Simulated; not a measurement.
Task: YCo3B2 in space group P6/mmm (No. 191; Y on 1a, Co on 3g, B on 2c) is relaxed with PBE (plane waves, PAW). What lattice parameters of the conventional cell result?

Result: a = 5.013 Å, c = 3.000 Å.

Task: Is it a metal or does it have a gap at this level?

Result: No gap at this level.

The workflow started from a Materials Project entry (that database holds measured and hypothetical structures alike); the Crystallography Open Database files this formula in space group No. 191, but the cells were not matched. Whether it is the stable phase at ambient conditions was not checked. The PBE relaxation kept the symmetry of its start; of distortions, only those at the zone centre were tested. The workflow began spin-polarised and lost its moments. Spin–orbit coupling is left out wherever it is not named.

Potentials: the later of the program's two PAW sets.
